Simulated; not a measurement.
Sn$_{2}$Pt (cubic Laves (MgCu2 type)) was relaxed and computed twice (plane waves, PAW), once with PBEsol and once with r²SCAN.

```csv
,run 1,run 2
cell,"a = b = c = 8.2011 Å, α = β = γ = 90.00°","a = b = c = 8.283 Å, α = β = γ = 90.00°"
ΔH_f (eV/atom),0.67,0.78
```

Problem. Which run used which functional?

Solution. Run 1 is PBEsol, run 2 is r²SCAN.

Constructed cells (a structure type filled with these elements, in neither database checked): Sn2Pt, cubic Laves (MgCu2 type). All cells were relaxed under the symmetry of their starts (and spin orders); stability against distortions was not tested throughout. Named crystals with no word on spin ran without spin polarisation. Scalar-relativistic: spin–orbit coupling is off unless named, which matters more the heavier the elements.

Potentials: the earlier of the program's two PAW sets. The files were generated under PBE; for other functionals the program regenerates the frozen cores, and for LDA and PBEsol the local potential too.

The program is a plane-wave DFT code.

Formation energies count from the lowest solids of the elements computed at the same level, not from gases.
